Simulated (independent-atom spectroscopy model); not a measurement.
**X-ray reflectivity of BaTiO₃ / V / SiC / Al₂O₃**

Simulated: specular X-ray reflectivity by Parratt recursion with Névot-Croce roughness and Henke factors; no beam divergence or background; θ is the grazing angle of incidence, not 2θ. Photon energy 8047.8 eV; layers from the top.

```tsv
layer	density (g/cm³)	thickness (nm)	roughness of its top (nm)
BaTiO₃	5.6	13.4	0.98
V	5.71	15.7	0.8
SiC	2.87	38.3	0.63
Al₂O₃	3.95	substrate	0.26
```

(θ (°), log₁₀ R): (0.060, -0.02), (0.070, -0.02), (0.080, -0.03), (0.090, -0.03), (0.100, -0.03), (0.110, -0.04), (0.120, -0.04), (0.130, -0.04), (0.140, -0.05), (0.150, -0.05), (0.160, -0.06), (0.170, -0.06), (0.180, -0.07), (0.190, -0.07), (0.200, -0.08), (0.210, -0.08), (0.220, -0.09), (0.230, -0.10), (0.240, -0.11), (0.250, -0.12), (0.260, -0.13), (0.270, -0.15), (0.280, -0.17), (0.290, -0.19), (0.300, -0.23), (0.310, -0.28), (0.320, -0.36), (0.330, -0.49), (0.340, -0.67), (0.350, -0.93), (0.360, -1.23), (0.370, -1.19), (0.380, -1.02), (0.390, -1.00), (0.400, -1.11), (0.410, -1.27), (0.420, -1.39), (0.430, -1.50), (0.440, -1.69), (0.450, -1.94), (0.460, -1.91), (0.470, -1.68), (0.480, -1.56), (0.490, -1.56), (0.500, -1.67), (0.510, -1.82), (0.520, -1.92), (0.530, -1.98), (0.540, -2.11), (0.550, -2.40), (0.560, -2.91), (0.570, -2.90), (0.580, -2.46), (0.590, -2.24), (0.600, -2.19), (0.610, -2.26), (0.620, -2.34), (0.630, -2.36), (0.640, -2.33), (0.650, -2.36)

The reflectivity stays below one half from 0.32° on. Away from its ends the grid shows 4 minima deeper than 0.02 in log₁₀ R, and log₁₀ R is -2.4 at 0.65°.
